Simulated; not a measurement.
Values for one crystal, relaxed and computed with PBEsol in a plane-wave PAW code; other levels are named.

```yaml
volume_per_atom: 40.76 Å³
electronic_character: metallic (no gap)
Elastic constants (relaxed ions, GPa): C11 = 30.2, C12 = 15.4, C13 = 7.4, C33 = 41.7, C44 = 7.2
Poisson's ratio: 0.29
highest_zone_centre_frequency: 155 cm^-1
zone_centre_stability: no imaginary mode at Γ
hill_bulk_and_shear_moduli: 18.0 and 8.7 GPa
```

**Question.** Pick the material that matches.
A) Sc, hcp (Mg type)
B) Mg, hcp (Mg type)
C) Gd, hcp (Mg type)
D) Ca, hcp (Mg type)

**Answer.** D, Ca, hcp (Mg type)

Space group P6_3/mmc (hcp (Mg type)). The workflow started from an entry of the Crystallography Open Database (COD, 723 K), which files this formula under 3 space groups. It is not the phase usual at ambient conditions (space group No. 225). Symmetry was held in the PBEsol relaxation. As this level gives no gap, shear constants depend on the k-mesh and smearing (Fermi–Dirac, 0.1 eV here). As this level gives no gap, phonon frequencies hold no LO–TO term and depend on the k-mesh and smearing (Fermi–Dirac, 0.1 eV here).

Potentials: the earlier of the program's two PAW sets. The files were generated under PBE; for other functionals the program regenerates the frozen cores, and for LDA and PBEsol the local potential too.
